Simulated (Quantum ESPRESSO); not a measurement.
## Band energies of TlCl

```
CELL_PARAMETERS angstrom
      0.00000     3.16536     3.16536
      3.16536     0.00000     3.16536
      3.16536     3.16536     0.00000
ATOMIC_POSITIONS crystal
  Cl 0.50000 0.50000 0.50000
  Tl 0.00000 0.00000 0.00000
```

PBE (stringent potentials; pw.x of Quantum ESPRESSO, ONCV potentials, scalar-relativistic); path ΓXWKΓLUWLK,UX; energies in eV from the valence-band maximum.

```
k (1/Å)  point  band 10  band 11  band 12  band 13  band 14  band 15  band 16  band 17
-------  -----  -------  -------  -------  -------  -------  -------  -------  -------
0.00         Γ    -9.86    -4.13    -2.11    -2.11    -2.11     7.02     7.02     7.02
0.33              -9.86    -4.52    -2.22    -2.22    -1.32     4.66     6.42     6.42
0.66              -9.81    -4.51    -2.47    -2.47    -1.79     4.16     6.22     6.22
0.99         X    -9.72    -3.63    -3.42    -2.60    -2.60     5.02     6.32     6.32
1.49         W    -9.75    -4.36    -3.01    -3.01    -1.05     4.34     5.03     5.03
1.84         K    -9.76    -4.47    -3.19    -2.34    -1.49     4.32     4.97     5.58
2.16              -9.81    -4.95    -2.72    -1.96    -0.54     3.11     4.93     5.08
2.58              -9.85    -4.58    -2.22    -1.99    -1.41     4.96     5.93     6.16
2.89         Γ    -9.86    -4.13    -2.11    -2.11    -2.11     7.02     7.02     7.02
3.21              -9.86    -4.62    -2.05    -2.05    -1.44     4.92     6.00     6.00
3.64              -9.83    -5.29    -1.92    -1.92    -0.11     2.40     4.73     4.73
3.75         L    -9.83    -5.32    -1.91    -1.91     0.00     2.24     4.67     4.67
3.95              -9.83    -5.20    -2.18    -1.98    -0.31     2.62     4.80     4.82
4.26              -9.78    -4.65    -3.03    -2.25    -1.23     3.92     4.97     5.39
4.36         U    -9.76    -4.47    -3.19    -2.34    -1.49     4.32     4.97     5.58
4.71         W    -9.75    -4.36    -3.01    -3.01    -1.05     4.34     5.03     5.03
4.97              -9.79    -4.80    -2.72    -2.45    -0.86     3.57     4.99     5.13
5.24              -9.83    -5.23    -2.11    -1.97    -0.24     2.53     4.77     4.78
5.41         L    -9.83    -5.32    -1.91    -1.91     0.00     2.24     4.67     4.67
5.59              -9.83    -5.23    -2.11    -1.96    -0.24     2.53     4.77     4.78
5.85              -9.79    -4.81    -2.84    -2.19    -1.02     3.60     4.96     5.24
6.02         K    -9.76    -4.47    -3.19    -2.34    -1.49     4.32     4.97     5.58
6.02         U    -9.76    -4.47    -3.19    -2.34    -1.49     4.32     4.97     5.58
6.37         X    -9.72    -3.63    -3.42    -2.60    -2.60     5.02     6.32     6.32
```

The PBE gap is direct, 2.24 eV at L.

Spin-orbit coupling is left out; with 6p states at a band edge it can lower the gap by many tenths of an eV, most of a small gap.

Geometry relaxed with PBEsol.

This is not the ordinary phase of the substance; no match was found in the copy of COD used, and its stability was not checked.
